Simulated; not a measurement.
The relaxed structure here is a generated cell of CoPdO2: the first start was made by placing the elements on the sites of a structure type, and the end was not matched to a known phase here, so it may be hypothetical.

One stationary structure of CoPdO$_{2}$. Level of theory: PBEsol (plane waves to 420 eV, PAW, scalar-relativistic).

```xyz
4
Lattice="2.7610 0.0000 0.0000 0.0000 2.6895 3.3457 0.0000 -2.6895 3.3457" Properties=species:S:1:pos:R:3 pbc="T T T"
O      1.3805     1.5073     2.4407
O      1.3805    -1.5073     2.4407
Co     0.0000     0.0000     6.0255
Pd     1.3805     0.0000     3.7955
```

Find the space group and the Wyckoff positions (tolerance 0.01 Å).

Space group Amm2 (No. 38); a = 2.761 Å, b = 5.379 Å, c = 6.691 Å, α = β = γ = 90.00°

| atom | site | symmetry | x | y | z |
|---|---|---|---|---|---|
| O | 4e | m.. | 0.5000 | 0.2802 | 0.3647 |
| Co | 2a | mm2 | 0.0000 | 0.0000 | 0.9005 |
| Pd | 2b | mm2 | 0.5000 | 0.5000 | 0.0672 |

Give the shortest distances between elements (the closest pairs, up to four, under 3.6 Å).

Co–O 1.83 Å; O–Pd 2.03 Å; O–O 2.36 Å; Co–Pd 2.62 Å.

```yaml
volume_per_atom: 12.42 Å³
density: 6.60 g/cm³
band_gap: zero (metallic)
Density of states at the Fermi level: about 1.0 states/eV/atom (0.05 eV Fermi–Dirac broadening, 17×11×11 k-mesh)
magnetic_moment: net 0.26 μB/atom, ferromagnetic
```

Spin state reached: ferromagnetic (net 0.26 μB/atom), from parallel starting moments; other spin orders were not run from this start. No Hubbard U is applied. A magnetic insulating state can be missed without it.

The run could not lower the symmetry of its start; a shaken copy of this end point relaxes with PBEsol to Amm2 (No. 38), 0.08 eV/atom lower.
